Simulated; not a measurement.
Relaxed-ion elastic tensor of TiAl in space group P-6m2 (No. 187; Ti on 1a, Al on 1d) in GPa (Voigt order), the unnamed program at the LDA level (PAW); density 3.95 g/cm³, 15.72 Å³ per atom.

```tsv
	1	2	3	4	5	6
1	141	119	72.1	0.0	0.0	0.0
2	119	141	72.1	0.0	0.0	0.0
3	72.1	72.1	252	0.0	0.0	0.0
4	0.0	0.0	0.0	74.1	0.0	0.0
5	0.0	0.0	0.0	0.0	74.1	0.0
6	0.0	0.0	0.0	0.0	0.0	11.1
```

Task: Is the crystal mechanically stable?

Result: Yes: the smallest eigenvalue of C is 11.1 GPa.

Task: Work out the Voigt, Reuss and Hill averages.

Result: K_V = 118, K_R = 116, K_H = 117; G_V = 49.9, G_R = 22.7, G_H = 36.3 GPa.

Task: Give Young's modulus, Poisson's ratio, Pugh's ratio and the universal anisotropy index.

Result: E = 9KG/(3K + G) = 98.7 GPa; ν = 0.36; K/G = 3.22 (ductile by the Pugh limit of 1.75); A_U = 5G_V/G_R + K_V/K_R − 6 = 6.02.

Task: Estimate the sound speeds and the Debye temperature.

Result: v_l = √((K + 4G/3)/ρ) = 6470 m/s, v_t = √(G/ρ) = 3030 m/s, mean 3410 m/s; Θ = (h/k)(3n/4πV)^(1/3) v_m = 405 K.

Task: Solve the Christoffel equation for the three sound speeds along x, y, z.

Result: Eigenvalues of C_ijkl n_j n_l equal ρv². In km/s, slowest first: x 1.67, 4.33, 5.98; y 1.67, 4.33, 5.98; z 4.33, 4.33, 7.98.

Task: How much does each axis shrink under pressure?

Result: Linear compressibilities β_i = Σ_j S_ij (j = 1 to 3): x 3.3, y 3.3, z 2.1 per TPa.

The first step of the workflow began from a Materials Project structure, measured or hypothetical; the Crystallography Open Database copy checked does not list it. With Ti and Al taken as one species the cell has the higher symmetry P6_3/mmc, so it may be an ordered model of a mixed-site phase. It is not the phase usual at ambient conditions (space group No. 123). Symmetry was held in the LDA relaxation; its stability against distortions is not shown here. No spin polarisation was allowed. As this level gives no gap, shear constants depend on the k-mesh and smearing (Fermi–Dirac, 0.1 eV here). On the denser mesh and wider smearing of the elastic run this cell carries a stress of 0.4 GPa.

Potentials: the earlier of the program's two PAW sets. The files were generated under PBE; for other functionals the program regenerates the frozen cores, and for LDA and PBEsol the local potential too.
